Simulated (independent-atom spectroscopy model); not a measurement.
Li₆Fe₃Co₅O₁₆: electron-excited X-ray lines

Material: Li₆Fe₃Co₅O₁₆, density 4.368 g/cm³ (from a DFT-relaxed cell). Calculated thin-foil intensities (RBEB ionisation, xraylib yields and rates) for an ideal detector. Only a fixed set of main lines is modelled (Kα, Kβ; from Sc Lℓ, Lη, Lα, Lβ1-4,6,15, Lγ1-3; from Gd Mα and Mβ, which are rough), and Siegbahn partners within 80 eV are merged at their weighted mean. Lines under 0.5 % are left out.

Input settings:

```yaml
task: "edx"
elements: ["Li", "Fe", "Co", "O"]
counts: [6, 3, 5, 16]
density: 4.368   # g/cm^3
beam_energy: 80.0   # keV
range_end: 20   # keV
```

Conditions: 80 keV beam, spectrum up to 20 keV.

Peaks as energy (keV) (assignment, relative intensity): 0.525 (O Kα1,2, 100.0), 0.615 (Fe Lℓ, 2.9), 0.628 (Fe Lη, 0.77), 0.678 (Co Lℓ, 4.4), 0.693 (Co Lη, 1.2), 0.704 (Fe Lα1,2, 27.0), 0.718 (Fe Lβ1, 7.7), 0.776 (Co Lα1,2, 49.8), 0.791 (Co Lβ1, 14.2), 0.792 (Fe Lβ3,4, 1.5), 0.866 (Co Lβ3,4, 2.7), 6.400 (Fe Kα1,2, 30.9), 6.925 (Co Kα1,2, 49.9), 7.058 (Fe Kβ1,3, 4.1), 7.649 (Co Kβ1,3, 6.7).

Q: How do the shares of the listed intensity compare with the atomic fractions?

A: Co: 42.4 % of the intensity, 16.7 % of the atoms; O: 32.9 % of the intensity, 53.3 % of the atoms; Fe: 24.6 % of the intensity, 10.0 % of the atoms. Ionisation cross sections and fluorescence yields differ from line to line. No peak is listed for Li (not excited, outside the range or under the cut).
